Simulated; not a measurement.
The relaxed structure here is a generated cell of CdAu: the first start was made by placing the elements on the sites of a structure type, and the end was not matched to a known phase here, so it may be hypothetical.

A relaxed structure of CdAu. Space group P3m1 (No. 156). Level of theory: PBEsol (plane waves to 420 eV, PAW, scalar-relativistic).

```cif
data_Au4Cd4
_chemical_formula_sum 'Cd4 Au4'
_space_group_name_H-M_alt 'P 1'
_space_group_IT_number 1
_cell_length_a 3.01561
_cell_length_b 3.01561
_cell_length_c 18.53285
_cell_angle_alpha 90.000
_cell_angle_beta 90.000
_cell_angle_gamma 120.000
loop_
_space_group_symop_operation_xyz
  'x, y, z'
loop_
_atom_site_label
_atom_site_type_symbol
_atom_site_fract_x
_atom_site_fract_y
_atom_site_fract_z
_atom_site_occupancy
Cd1 Cd 0.33333 0.66667 0.02746 1
Cd2 Cd 0.33333 0.66667 0.52842 1
Cd3 Cd 0.33333 0.66667 0.27739 1
Cd4 Cd 0.66667 0.33333 0.77829 1
Au1 Au 0.00000 0.00000 0.15234 1
Au2 Au 0.00000 0.00000 0.65344 1
Au3 Au 0.66667 0.33333 0.40289 1
Au4 Au 0.00000 0.00000 0.90287 1
```

Volume per atom: 18.24 Å³
Band gap: no gap (metallic)
Density of states at the Fermi level: about 0.28 states/eV/atom (0.05 eV Fermi–Dirac broadening, 18×18×3 k-mesh)
Shortest distances: Au–Cd 2.89 Å; Cd–Cd 3.02 Å; Au–Au 3.02 Å
k-mesh: 18×18×3

Band energies at high-symmetry points (eV from the Fermi level; labels of this space group; no spin-orbit coupling), from −5 eV up to 4.8 eV:

```
point                                                                                                                                                                                               energies
-----  -----------------------------------------------------------------------------------------------------------------------------------------------------------------------------------------------------
Γ                                                                                     -4.52 -4.52 -4.45 -4.45 -4.44 -4.44 -4.37 -4.37 -3.82 -3.82 -3.50 -3.50 -3.40 -3.40 -3.37 -3.37 -3.35 -3.35 -1.54 1.75
M                                                       -4.88 -4.43 -4.42 -3.95 -3.75 -3.74 -3.69 -3.54 -2.50 -2.44 -2.43 -2.40 -2.09 -1.83 -1.76 -1.20 -0.97 -0.50 -0.42 0.01 1.45 1.61 2.42 3.01 3.35 3.95
K                -4.98 -4.96 -4.87 -4.79 -4.77 -4.68 -4.66 -4.61 -4.51 -4.50 -4.48 -4.47 -4.30 -4.29 -4.22 -3.91 -3.89 -3.73 0.21 0.44 0.47 0.68 0.78 1.16 1.33 1.48 1.50 1.51 2.60 2.66 3.23 3.37 3.56 4.64
A                                                                          -4.78 -4.72 -4.52 -4.52 -4.47 -4.47 -4.42 -4.42 -4.38 -4.38 -3.50 -3.50 -3.40 -3.40 -3.37 -3.37 -3.36 -3.36 -2.46 -2.43 2.87 2.94
L                                                      -4.85 -4.69 -4.01 -3.91 -3.88 -3.87 -3.62 -3.58 -2.50 -2.44 -2.43 -2.40 -2.20 -1.85 -1.52 -1.27 -0.92 -0.68 -0.29 -0.05 1.56 1.72 2.14 2.71 3.76 4.61
H      -4.98 -4.95 -4.89 -4.78 -4.76 -4.71 -4.64 -4.57 -4.53 -4.51 -4.51 -4.45 -4.30 -4.29 -4.16 -3.99 -3.91 -3.68 0.23 0.37 0.48 0.91 0.92 0.98 1.03 1.13 1.77 2.22 2.23 2.38 3.11 3.64 4.17 4.23 4.54 4.72
```

No spin polarisation in the result.

It was reached from a disturbed copy of a P6₃mc (No. 186) cell, against which it lies -0.12 eV/atom.
